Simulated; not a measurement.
Ca₃BiN (anti-perovskite, space group No. 221) under volume change, DFT-PBEsol with PAW potentials, scaled uniformly.

| V (Å³/atom) | E − E(relaxed) (meV/atom) | P (GPa) | gap on the k-mesh (eV) |
|---|---|---|---|
| 20.690 | … | … | … |
| 21.372 | 16.8 | 4.16 | 0.21 |
| 22.054 | 4.0 | 1.92 | 0.26 |
| 22.736 | 0.0 | 0.00 | 0.31 |
| 23.418 | 3.6 | -1.63 | 0.36 |
| 24.100 | 13.6 | -3.04 | 0.40 |
| 24.782 | … | … | … |

**Question.** Some entries are withheld; supply them.

**Answer.** 
- 20.690, E − E(relaxed) (meV/atom): 39.9
- 20.690, P (GPa): 6.78
- 20.690, gap on the k-mesh (eV): 0.15
- 24.782, E − E(relaxed) (meV/atom): 29.2
- 24.782, P (GPa): -4.24
- 24.782, gap on the k-mesh (eV): 0.43

**Question.** What does a third-order Birch–Murnaghan fit give for V₀, B₀ and B′?

**Answer.** V₀ = 22.74 Å³/atom, B₀ = 58.9 GPa, B′ = 4.2.

**Question.** How does the gap respond to pressure near equilibrium?

**Answer.** dE_g/d ln V ≈ 1.6 eV, so dE_g/dP = −(dE_g/d ln V)/B₀ ≈ -27 meV/GPa (for the gap sampled on this mesh).

Space group Pm-3m (anti-perovskite). The workflow started from a Materials Project entry (that database holds measured and hypothetical structures alike); the Crystallography Open Database files this formula in space group No. 221, but the cells were not matched. Whether it is the stable phase at ambient conditions was not checked. Symmetry was held in the PBEsol relaxation; its stability against distortions is not shown here. Spin–orbit coupling is left out wherever it is not named.

Potentials: the later of the program's two PAW sets.
